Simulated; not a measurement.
CsZn₄P₃ in 4 trial structures

CsZn₄P₃ was placed in 4 structures, taken from a database of computed structures, borrowed from other compounds or built from prototypes, and relaxed with PBEsol and then r2SCAN+rVV10, symmetry kept. Energies are static, from a final single point; gaps are the least over its mesh and special points. Computed values for non-magnetic cells; some structures come from databases, others from prototypes and may be hypothetical.

```tsv
start	ends in	volume (Å³/atom)	energy, r2SCAN+rVV10 (meV/atom)	gap, r2SCAN+rVV10 (eV)	shaken (PBEsol)
TiP4W3 type (No. 6)	Pm	22.38	199	metal	falls 112 meV
database cell P4/mmm (8 atoms)	P4/mmm	20.99	0	0.38	undecided on its mesh
KZn4P3 type (No. 166)	R-3m	21.03	30	0.53	returns (8 atoms)
MnB4W3 type (No. 25)	Pmm2	20.18	535	metal	falls 83 meV
```
Energies count from the lowest cell; the last column tells what a randomly displaced small cell does when relaxed without symmetry, which tests only the distortions that fit it.

Of the symmetric cells the lowest is the one started from database cell P4/mmm (8 atoms), which ends in P4/mmm (No. 123), 30 meV an atom below the next (KZn4P3 type (No. 166)). Other structures, not tried here, could lie lower.

The falls are PBEsol's, in meV an atom on the shaken cell's own mesh; a cell that falls isn't a minimum, and its place in the table may change once it distorts.

The cells in order of energy (the first three):
- database cell P4/mmm (8 atoms): P4/mmm, 20.99 Å³ an atom. Cs has 8 P at 3.67 Å; Zn has 4 P at 2.39–2.56 Å; P has 4 Zn at 2.39 Å and 4 Cs at 3.67 Å; P has 8 Zn at 2.56 Å.
- KZn4P3 type (No. 166): R-3m, 21.03 Å³ an atom. Around Cs lie 6 P at 3.54 Å; around Zn lie 4 P at 2.34–2.53 Å; around Zn lie 4 P at 2.36–2.92 Å; around P lie 4 Zn at 2.34–2.36 Å and 3 Cs at 3.54 Å; around P lie 8 Zn at 2.53–2.92 Å.
- TiP4W3 type (No. 6): Pm, 22.38 Å³ an atom. Cs has 2 Zn at 3.18–3.20 Å and 6 P at 3.44–3.88 Å; Zn has 2 P at 2.24 Å and 2 Cs at 3.18–3.20 Å; Zn has 3 P at 2.32–2.33 Å; Zn has 4 P at 2.43–2.48 Å; Zn has 4 P at 2.38–2.57 Å; P has 5 Zn at 2.33–2.54 Å and 2 Cs at 3.66–3.74 Å; P has 4 Zn at 2.32–2.57 Å and 2 Cs at 3.44 Å; P has 4 Zn at 2.24–2.48 Å and 2 Cs at 3.88 Å.

The lowest symmetric cell:
```yaml
crystal:
  lattice:
    - [4.03762, 0.00000, 0.00000]
    - [0.00000, 4.03762, 0.00000]
    - [0.00000, 0.00000, 10.29904]
  atoms:
    - { symbol: Cs, position: [0.00000, 0.00000, 0.50000] }
    - { symbol: Zn, position: [0.50000, 0.00000, 0.84784] }
    - { symbol: Zn, position: [0.00000, 0.50000, 0.84784] }
    - { symbol: Zn, position: [0.50000, 0.00000, 0.15216] }
    - { symbol: Zn, position: [0.00000, 0.50000, 0.15216] }
    - { symbol: P, position: [0.50000, 0.50000, 0.72401] }
    - { symbol: P, position: [0.50000, 0.50000, 0.27599] }
    - { symbol: P, position: [0.00000, 0.00000, 0.00000] }
```

The runs are scalar-relativistic, without spin-orbit coupling.

Wall times with 8 atoms in the input: r2SCAN+rVV10 single point (4 runs), 10 to 52 s each; r2SCAN+rVV10 relaxation (4 runs), 32 s to 3.5 min each; PBEsol relaxation (8 runs), 7.7 s to 3.5 min each. They ran on 4 threads of various AMD EPYC, Arm Neoverse and Intel Xeon processors. Launch command: `dft run input.yaml --threads 4 --pin off --max-ram 4608MiB --backend cpu --events-out ev --progress --plain --runs-dir out`. Each time covers all that its run computed. The hosts were shared, and the program was a development build.
